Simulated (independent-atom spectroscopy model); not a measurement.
Simulated survey. Each area is atoms × Dirac-Hartree-Slater cross section × dipole angular factor (unpolarised light) × TPP-2M mean free path, with flat transmission and tabulated elemental binding energies, so there are no chemical shifts. The TPP-2M gap parameter is set to 0, which shortens the paths if the solid is an insulator. At this photon energy non-dipole terms are ignored and TPP-2M is extrapolated. Listed are full shells bound by more than 14 eV, with kinetic energy above 150 eV and area above 1 % of the strongest (a doublet is listed only if both partners pass the cuts on binding and kinetic energy, and then whole if its stronger partner passes 1 %); Auger lines and the 2s levels of N, O and F are left out, and shallow levels are bands in real solids. Conditions: photon energy 9251.7 eV, 54.7° between source and analyser; density 7.804 g/cm³.

Question: Every element of the compound shows at least one peak. Which elements are present, and in what ratio?

```tsv
binding energy (eV)	relative intensity
21.3	2.1
37.4	1.2
101.0	2.0
129.0	6.0
141.2	2.3
146.2	1.3
204.7	3.9
247.4	9.5
265.6	5.7
347.2	6.5
685.4	2.7
778.1	5.4
793.2	3.0
925.1	12.7
1083.4	16.4
1110.9	12.2
1323.6	14.7
1359.1	8.1
1419.8	40.0
1527.0	22.4
1541.0	23.2
1723.0	23.5
6716.0	100.0
7312.0	48.4
7709.0	44.8
7737.0	27.0
```

In this model the signal per atom, relative to the largest, is 1.00 for the peak at 6716.0, 0.448 for the peak at 7709.0, 0.224 for the peak at 1527.0, 0.0275 for the peak at 685.4.

Answer: SmCoAsF. Assignments: 21.3 Sm 5p, 37.4 Sm 5s, 101.0 Co 3s, 129.0 Sm 4d, 141.2 As 3p3/2, 146.2 As 3p1/2, 204.7 As 3s, 247.4 Sm 4p3/2, 265.6 Sm 4p1/2, 347.2 Sm 4s, 685.4 F 1s, 778.1 Co 2p3/2, 793.2 Co 2p1/2, 925.1 Co 2s, 1083.4 Sm 3d5/2, 1110.9 Sm 3d3/2, 1323.6 As 2p3/2, 1359.1 As 2p1/2, 1419.8 Sm 3p3/2, 1527.0 As 2s, 1541.0 Sm 3p1/2, 1723.0 Sm 3s, 6716.0 Sm 2p3/2, 7312.0 Sm 2p1/2, 7709.0 Co 1s, 7737.0 Sm 2s. Intensity over signal per atom gives Sm 100.0/1.00 ≈ 100, Co 44.8/0.448 ≈ 100, As 22.4/0.224 ≈ 100, F 2.7/0.0275 ≈ 100, in the ratio 1 : 1 : 1 : 1.
